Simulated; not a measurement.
**Question.** NiAs in space group P6_3/mmc (No. 194; Ni on 4f, As on 2a, As on 2d) is relaxed with the unnamed program at the r²SCAN level (PAW). What lattice parameters of the conventional cell result?

**Answer.** a = 3.582 Å, c = 10.326 Å.

**Question.** Give the free coordinates with the occupied sites.

**Answer.** In one choice of origin and axes:

```json
[
 {"atom": "Ni", "site": "4f", "symmetry": "3m.", "x": "0.3333", "y": "0.6667", "z": "0.1277"},
 {"atom": "As", "site": "2a", "symmetry": "-3m.", "x": "0.0000", "y": "0.0000", "z": "0.0000"},
 {"atom": "As", "site": "2d", "symmetry": "-6m2", "x": "0.6667", "y": "0.3333", "z": "0.2500"}
]
```

**Question.** Is it a metal or does it have a gap at this level?

**Answer.** No gap at this level.

The cell is a constructed one: a structure type filled with these elements; the Crystallography Open Database files this formula in space group No. 194, but the cells were not matched. Its standing as an ambient phase is unchecked. The r²SCAN relaxation kept the symmetry of its start; whether a distortion lowers the energy is not shown. The workflow began spin-polarised and lost its moments. Spin–orbit coupling is left out wherever it is not named.

Potentials: the later of the program's two PAW sets.
